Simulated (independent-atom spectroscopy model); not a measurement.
X-ray reflectivity of ZnO / Hf / Al₂O₃ / InP

Calculated: specular X-ray reflectivity by Parratt recursion with Névot-Croce roughness and Henke factors; no beam divergence or background; θ is the grazing angle of incidence, not 2θ. Photon energy 10000 eV; layers from the top.

```
layer  density (g/cm³)  thickness (nm)  roughness of its top (nm)
  ZnO             5.17            21.8                       0.95
   Hf            11.39             8.4                        0.1
Al₂O₃             3.64            1.94                       0.65
  InP             4.81       substrate                       0.27
```

(θ (°), log₁₀ R): (0.070, -0.03), (0.090, -0.04), (0.110, -0.05), (0.130, -0.06), (0.150, -0.07), (0.170, -0.09), (0.190, -0.11), (0.210, -0.15), (0.230, -0.21), (0.250, -0.37), (0.270, -1.06), (0.290, -0.99), (0.310, -0.66), (0.330, -0.86), (0.350, -1.59), (0.370, -1.66), (0.390, -1.20), (0.410, -1.19), (0.430, -1.46), (0.450, -2.15), (0.470, -3.30), (0.490, -2.38), (0.510, -2.25), (0.530, -2.45), (0.550, -2.66), (0.570, -2.57), (0.590, -2.52), (0.610, -2.73), (0.630, -3.28), (0.650, -3.16), (0.670, -2.63), (0.690, -2.42), (0.710, -2.42), (0.730, -2.61), (0.750, -2.97), (0.770, -3.27), (0.790, -3.15), (0.810, -3.01), (0.830, -3.06), (0.850, -3.30), (0.870, -3.79), (0.890, -4.58), (0.910, -4.70), (0.930, -4.72), (0.950, -5.14), (0.970, -4.29), (0.990, -3.75), (1.010, -3.51), (1.030, -3.43), (1.050, -3.49)

The reflectivity stays below one half from 0.25° on. Away from its ends the grid shows 7 minima deeper than 0.02 in log₁₀ R, and log₁₀ R is -3.5 at 1.05°.
